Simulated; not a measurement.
AlCo3:
```cif
data_AlCo3
_chemical_formula_sum 'Al1 Co3'
_space_group_name_H-M_alt 'P 1'
_space_group_IT_number 1
_cell_length_a 3.52924
_cell_length_b 3.52924
_cell_length_c 3.52924
_cell_angle_alpha 90.000
_cell_angle_beta 90.000
_cell_angle_gamma 90.000
loop_
_space_group_symop_operation_xyz
  'x, y, z'
loop_
_atom_site_label
_atom_site_type_symbol
_atom_site_fract_x
_atom_site_fract_y
_atom_site_fract_z
_atom_site_occupancy
Al1 Al 0.00000 0.00000 0.00000 1
Co1 Co 0.50000 0.50000 0.00000 1
Co2 Co 0.00000 0.50000 0.50000 1
Co3 Co 0.50000 0.00000 0.50000 1
```
The calculations are spin-polarised.

A property workflow with the unnamed program at the PBEsol level (PAW), all on one shared machine, so costs are rough. They are CPU times relative to one bare SCF run on the 12×12×12 mesh, and much of their spread comes from the meshes listed.

| step | k-mesh, cutoff | relative cost |
|---|---|---|
| first relaxation (coarse mesh) | 9×9×9, 420 eV | 2 |
| final relaxation | 12×12×12, 420 eV | ___ |
| SCF, bands and DOS | 12×12×12 (DOS: 18×18×18), 420 eV | ___ |
| elastic tensor (finite strains) | 20×20×20, 420 eV | 50 |
| six volumes for the equation of state | 12×12×12, 420 eV | 10 |

### Question
Estimate the withheld costs.

### Answer

- final relaxation, relative cost: 2
- SCF, bands and DOS, relative cost: 3

Space group Pm-3m (Cu3Au type). The workflow started from a Materials Project entry (that database holds measured and hypothetical structures alike); the Crystallography Open Database copy checked does not list it. With Al and Co taken as one species the cell has the higher symmetry Fm-3m, so it may be an ordered model of a mixed-site phase. Its standing as an ambient phase is unchecked. Symmetry was held in the PBEsol relaxation; whether a distortion lowers the energy is not shown. The runs shown start spin-polarised; the last run of the workflow is ferromagnetic, chosen from 4 collinear starts compared on coarse meshes (ties went to the first, and starts can fall back to one state), not a proven ground state. As this level gives no gap, shear constants depend on the k-mesh and smearing (Fermi–Dirac, 0.1 eV here).

Potentials: the later of the program's two PAW sets.
